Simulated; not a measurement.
CaO (rock salt, Fm-3m) at seven volumes, r²SCAN (plane waves, PAW), scaled uniformly. One row is withheld.

```
V (Å³/atom)  P (GPa)  gap on the k-mesh (eV)
-----------  -------  ----------------------
12.540             ?                       ?
12.953          8.27                    4.17
13.367          3.80                    4.19
13.780         -0.01                    4.20
14.194         -3.25                    4.20
14.607         -6.01                    4.20
15.020         -8.36                    4.20
```

Fit the shown pressures and predict the withheld one.

P = (3/2)B₀(x^(7/2) − x^(5/2))[1 + (3/4)(B′ − 4)(x − 1)] with x = (V₀/V)^(2/3). Least squares on the six rows gives V₀ = 13.779 Å³/atom, B₀ = 117 GPa, B′ = 4.35. At V = 12.540, x = 1.0648 and P = 13.54 GPa. The run itself gave 13.52 GPa.

Do the same for the gap.

A parabola in y = ln(V/V₀) gives E_g = 4.20 + (0.2)y + (-3)y² eV; at y = -0.0942 that is 4.15 eV. The run gave 4.15 eV.

The r²SCAN relaxation kept the symmetry of its start; phonons on a q-mesh show no instability.

Potentials: the later of the program's two PAW sets.
